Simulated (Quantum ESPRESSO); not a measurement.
# Band energies of SrO2 at +2 % isotropic strain

```
SrO2
1.0
   -1.79092     1.79092     3.37294
    1.79092    -1.79092     3.37294
    1.79092     1.79092    -3.37294
O Sr
2 1
Direct
  0.38995   0.38995   0.00000
  0.61005   0.61005   0.00000
  0.00000   0.00000   0.00000
```

PBEsol (pw.x of Quantum ESPRESSO, ONCV potentials, without SOC); path ΓXYSΓZS1NPY1Z,XP; energies in eV from the valence-band maximum.

```
k (1/Å)  point  band 7  band 8  band 9  band 10  band 11  band 12  band 13  band 14
-------  -----  ------  ------  ------  -------  -------  -------  -------  -------
0.00         Γ   -6.62   -3.65   -3.65    -1.15    -1.15     3.78     4.43     4.74
0.68             -6.25   -4.75   -3.73    -1.91    -0.32     4.54     6.49     6.72
1.24         X   -5.80   -4.21   -3.67    -2.41    -0.38     4.36     7.21     7.37
1.36             -5.79   -4.21   -3.75    -2.34    -0.37     4.34     7.15     7.46
1.59         Y   -5.72   -4.24   -4.21    -1.82    -0.31     4.24     6.79     7.58
2.09             -5.72   -4.81   -4.46    -0.65    -0.15     4.02     5.47     6.13
2.22         S   -5.73   -4.83   -4.50    -0.55    -0.15     4.00     5.37     6.09
2.73             -6.32   -4.72   -4.38    -1.10    -0.69     4.54     5.92     6.42
3.34         Γ   -6.62   -3.65   -3.65    -1.15    -1.15     3.78     4.43     4.74
3.45             -6.55   -3.67   -3.67    -1.11    -1.11     3.74     4.28     4.74
4.07             -5.29   -3.91   -3.91    -0.12    -0.12     2.88     3.18     5.61
4.28         Z   -5.29   -3.93   -3.93     0.00     0.00     2.78     3.51     5.79
4.70             -5.48   -4.50   -4.27    -0.28    -0.05     3.75     4.10     6.70
4.91        S1   -5.73   -4.83   -4.50    -0.55    -0.15     4.00     5.37     6.09
5.33             -5.57   -5.11   -4.60    -0.71    -0.31     3.18     5.65     6.46
5.43         N   -5.52   -5.15   -4.60    -0.72    -0.32     3.10     5.62     6.52
6.02             -5.46   -4.30   -4.17    -1.18    -1.11     3.30     6.89     7.28
6.31         P   -5.43   -4.05   -4.05    -1.31    -1.31     3.35     7.33     7.33
6.60             -5.60   -4.17   -3.98    -1.92    -0.63     3.79     7.07     7.56
6.89        Y1   -5.72   -4.24   -4.21    -1.82    -0.31     4.24     6.79     7.58
7.16             -5.59   -4.65   -4.16    -0.92    -0.19     4.00     5.49     6.46
7.69             -5.30   -3.98   -3.94    -0.01     0.00     2.85     3.52     5.85
7.78         Z   -5.29   -3.93   -3.93     0.00     0.00     2.78     3.51     5.79
7.78         X   -5.80   -4.21   -3.67    -2.41    -0.38     4.36     7.21     7.37
8.25         P   -5.43   -4.05   -4.05    -1.31    -1.31     3.35     7.33     7.33
```

The PBEsol gap is direct, 2.78 eV at Z.

Geometry strained from the cell relaxed with PBEsol, atoms relaxed again.
